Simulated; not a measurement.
La₂S and its competing phases

Computed with an electronic-structure code, DFT PBE, scalar-relativistic, plane waves, PAW. Settings: cutoff 420 eV, Γ-centred meshes spaced at most about 0.3 Å⁻¹, and about 0.25 Å⁻¹ or finer for metals (2π included), Gaussian smearing. No spin polarisation.

Formation energies are uncorrected and refer to the elements' standard structures at the same level.

Temperature and zero-point effects are left out. In LaS Fm-3m an odd number of electrons in the primitive cell allows no gap without spin; a larger cell or a magnetic state could open one. The reference form of S is held partly by dispersion forces, which this level lacks.

The competitors are the elements and 5 reference phases of this chemical system (from databases or known types: La10S19, La2S3, La3S4, LaS, LaS2), relaxed at the same level; other known phases may be missing.

The candidate was reached from: PbO2 type (P4_2/mnm).

```
La S
1.0
     6.88964    0.00000    0.00000
     0.00000    6.88964    0.00000
     0.00000    0.00000    4.13620
La S
4 2
Direct
  0.29187 0.29187 0.00000
  0.20813 0.79187 0.50000
  0.79187 0.20813 0.50000
  0.70813 0.70813 0.00000
  0.00000 0.00000 0.00000
  0.50000 0.50000 0.50000
```

Q: Is it stable, and against what?

A: Not stable. Its formation energy is -1.294 eV/atom. The lowest competing mixture at this composition is this:

```json
{"phase": "La", "space group": "-", "source": "element", "share of atoms": "0.3333", "ΔE_f (eV/atom)": "0.000"}
{"phase": "LaS", "space group": "Fm-3m (No. 225)", "source": "Materials Project", "share of atoms": "0.6667", "ΔE_f (eV/atom)": "-2.173"}
```

The mixture lies at -1.449 eV/atom, and the candidate lies 155 meV/atom above it. The candidate matches no cell in the subsets of the Crystallography Open Database and the Materials Project at hand. It is metastable at best. Whether it is a true minimum wasn't tested by phonons. It has the anti-rutile type.
